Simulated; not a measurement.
Monolayer Mo2CO2 (M2XT2 MXene (mixed sites)-type, P3m1 in the vacuum cell, 5 atoms) under equal strain ε along x and y, atoms relaxed, PBE (plane waves, PAW). Strained cells keep size and symmetry, so buckling is not allowed; words on stability below refer to the unstrained layer.

```
ε (%)  tension xx (N/m)
-----  ----------------
-4               -18.83
-2                    ?
0                  0.00
2                  6.73
4                 11.94
```

Problem. Fit the shown tensions and predict the withheld one.

Solution. A parabola gives σ = -0.04 + 384.3ε + (-2130)ε² N/m, whose slope estimates C11 + C12. At ε = -0.02 that is -8.58 N/m. The run itself gave -8.43 N/m.

The layer was typed in or built on a layer type; whether it exists free-standing was not checked. Symmetry was held in the PBE relaxation; whether a distortion lowers the energy is not shown. The run is not spin-polarised. No Hubbard U is applied.

Potentials: the later of the program's two PAW sets.
